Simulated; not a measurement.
CdCl2 in space group R-3m (No. 166; Cd on 3a, Cl on 6c), PBE in a plane-wave PAW code. The conduction-band minimum lies at Γ, with 1 equivalent valley. Second derivatives d²E/dk² of the lowest band at one valley (eV·Å²), along Cartesian directions:

```
direction  d²E/dk²
---------  -------
[100]        18.54
[010]        18.54
[001]        11.83
[110]        18.54
[101]        15.19
[011]        15.19
```

**Question.** Find the principal effective masses, the density-of-states mass and the conductivity mass.

**Answer.** Off-diagonal terms follow from H_xy = H[110] − (H_xx + H_yy)/2, and m*/mₑ = 7.620 eV·Å² over each eigenvalue: 0.41, 0.41, 0.64. One valley's DOS mass (m₁m₂m₃)^(1/3) = 0.48, conductivity mass 3/(Σ 1/mᵢ) = 0.47 mₑ.

**Question.** What effective density of states Nc follows at 300 K for parabolic valleys?

**Answer.** Nc = 2.509e19 × 1 × (0.48)^(3/2) ≈ 8.3e18 cm⁻³.

A made-up cell: these elements were put on the sites of a structure type; the Crystallography Open Database files this formula in space group No. 166, but the cells were not matched. Whether it is the stable phase at ambient conditions was not checked. The cell was relaxed with PBE under the symmetry of its start; its stability against distortions is not shown here. The volume lies over 15 % above that of the usual cell of this phase: another minimum, or an error of the functional. A crystal of weakly bound layers computed without a dispersion correction: the cell and the soft elastic constants depend strongly on that. Scalar-relativistic: spin–orbit coupling is off unless named, which matters more the heavier the elements.

Potentials: the later of the program's two PAW sets.

Edges and masses are those of Kohn–Sham bands, whose gap is no quasiparticle gap.
